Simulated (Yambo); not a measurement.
Yambo run on MgO2H2 (space group P-3m1, No. 164). The wavefunctions are LDA (pw.x of Quantum ESPRESSO, ONCV potentials, no spin-orbit coupling) ones on a 6×6×4 mesh (12 occupied bands); a = b = 3.142 Å, c = 4.617 Å, α = β = 90.00°, γ = 120.00°.

Yambo input:

```
rim_cut
HF_and_locXC
RandQpts= 1000000
RandGvec= 1 Ry
EXXRLvcs= 84 Ry
VXCRLvcs= 336 Ry
% QPkrange
 1 | 1 | 12 | 13 |
 3 | 3 | 12 | 13 |
%
```

k points by index: 1 = Γ, 3 = A.

Resulting energies as the program prints them:

```
#    K-point    Band    Eo [eV]    Ehf [eV]    Vxc [eV]    Vnlxc [eV]
#
    1    12    0.000000    -5.997011    -19.80956    -25.80657
    1    13    4.327376    9.169844    -12.16221    -7.319747
    3    12    -0.188298    -6.280854    -19.60041    -25.69297
    3    13    5.992395    11.27569    -12.61434    -7.331042
```
Exchange alone, without screening.

Geometry of the Materials Project entry, not relaxed at this level.

The distance between layers or molecules is the database entry's, not relaxed here. Functionals without dispersion can leave it too large, which widens gaps and weakens the response across layers: the numbers belong to this cell.
